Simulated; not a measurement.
A relaxed cell of Zr3ZnN is given with its symmetry left out. The cell was found from a structure generator's guess, not taken from experiment.

Computed with DFT PBE, scalar-relativistic, plane waves, PAW. Cutoff 420 eV, Γ-centred mesh, Gaussian smearing, no spin polarisation.

```
Zr Zn N
1.0
     5.44144    0.00000    0.00000
    -2.72072    4.71243    0.00000
     0.00000    0.00000    3.66372
Zr Zn N
3 1 1
Direct
  0.50000 0.00000 0.50000
  0.00000 0.50000 0.50000
  0.50000 0.50000 0.50000
  0.00000 0.00000 0.00000
  0.00000 0.00000 0.50000
```

The zero of energy is the elements' standard structures at the same level (N₂ as a molecule); no fitted shifts are applied.

(1) What space group does it have?

(2) What is its formation energy per atom?

(3) Is it a metal?

Answers

(1) P6/mmm (No. 191). Conventional cell: a = 5.441 Å, c = 3.664 Å. Zr is surrounded by 2 N at 2.72 Å, 4 Zr at 2.72 Å, 4 Zn at 3.28 Å and 2 Zr at 3.66 Å; Zn is surrounded by 2 N at 1.83 Å; N has 2 Zn at 1.83 Å and 6 Zr at 2.72 Å.

(2) +0.47 eV/atom. The separate elements lie lower, so it is unstable against them.

(3) Yes, bands cross the Fermi level on the 12×12×10 mesh.

The last run used a 12×12×10 mesh (in the run's order of axes) for its 5-atom cell and Gaussian smearing of 0.10 eV. A structure relaxed within its symmetry needn't be a true minimum. Another cell of Zr3ZnN relaxed alike, in Pm-3m, lies 1.30 eV/atom lower, so this cell isn't the stable form at this level.

Wall-clock times with 5 atoms in the input, where recorded: PBE single point (2 runs), 5.8 to 32 s each; PBE cell relaxation (4 runs), 35 s to 3 min each. They ran on one thread of Intel Xeon at 2.7 GHz. Launch command: `dft run input.yaml --threads 1 --pin off --max-ram 2560MiB --backend cpu --events-out ev --progress --plain --runs-dir out`. Each time covers all that its run computed. The hosts were shared, so the times are rough. The program was a development build.
